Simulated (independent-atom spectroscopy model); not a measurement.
Calculated by the mixture rule from the Elam, Ravel and Sieber tables (narrow beam). Densities come from database cells, mostly DFT-relaxed, and some compounds are hypothetical. Photon energy 300 keV.

Q: Order these materials by μ/ρ (cm²/g), smallest first.
A. ScTlP₂S₇ (3.128 g/cm³)
B. EuGe₂Ru₂ (8.913 g/cm³)
C. BaAs₃ (5.319 g/cm³)
D. LiYbBi (8.241 g/cm³)
E. Rb₂O₃ (3.521 g/cm³)

A: E (0.1187), C (0.1431), B (0.1637), A (0.2164), D (0.3536).
